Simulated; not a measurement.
Input:

Relaxed CaO (rock salt):

```
CELL_PARAMETERS angstrom
      0.00000     4.70779     4.70779
      2.35390     0.00000     2.35390
      2.35390     2.35390     0.00000
ATOMIC_POSITIONS crystal
  Ca 0.00000 0.00000 0.00000
  Ca 0.50000 0.00000 0.00000
  O  0.25000 0.50000 0.50000
  O  0.75000 0.50000 0.50000
```

A phonon eigenvector at L = (0.5, 0.0, 0.0) is frozen into this cell: atom i moves by Q times the vector below, so Q is the largest atomic displacement, in Å. The cell is held. It is one choice among 2 degenerate patterns. (q is in reciprocal vectors of the primitive cell; the cell shown is doubled to hold the pattern.)

```json
[
 {"atom": "O3", "x": "0.285", "y": "-0.520", "z": "0.805"},
 {"atom": "O4", "x": "-0.285", "y": "0.520", "z": "-0.805"}
]
```

Atoms not listed stay in place.

Method: LDA (plane waves to 420 eV, PAW, scalar-relativistic). k mesh 6×12×12 (Γ-centred), Fermi-Dirac smearing 0.05 eV. E stands for the smeared free energy. CaO was relaxed with its symmetry unable to fall. The relaxation of CaO began in Cmce and ended in this group. ΔE is measured from the undisplaced structure.

The scan covers Q from -0.100 to 0.100 Å in 13 points.

**Question.** Is this a single well or a double well?

**Answer.** A single well with its minimum at or next to zero displacement.

**Question.** Which space group does the distorted structure have?

**Answer.** P-1 (No. 2), lowered from Fm-3m.

**Question.** What is the energy change at Q = 0.100 Å?

**Answer.** 62.0 meV/cell.

**Question.** What harmonic wavenumber does the curvature at Q = 0 give?

**Answer.** 324 cm⁻¹.

(For displaced atoms, the force is minus the slope of the energy, and its curvature is a force constant, which sets phonon frequencies.)
